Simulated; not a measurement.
**Question.** Each is relaxed and computed with LDA in a plane-wave PAW code. Which is the only one with a gap?
A) AlN, rock salt
B) ZrC, rock salt
C) YSb, rock salt
D) AlBW, Cmcm (Al on 4c, B on 4c, W on 4c)

**Answer.** A, AlN, rock salt. AlN: gap 4.71 eV (indirect); ZrC: metal; AlBW: metal; YSb: metal. Not the usual ambient phase: AlN, rock salt. Standing as an ambient phase not checked: AlBW, Cmcm (Al on 4c, B on 4c, W on 4c); YSb, rock salt. All cells were relaxed under the symmetry of their starts (and spin orders); stability against distortions was not tested throughout. Rows with no word on spin ran without spin polarisation. Scalar-relativistic: spin–orbit coupling is off unless named, which matters more the heavier the elements.

Potentials: the later of the program's two PAW sets.
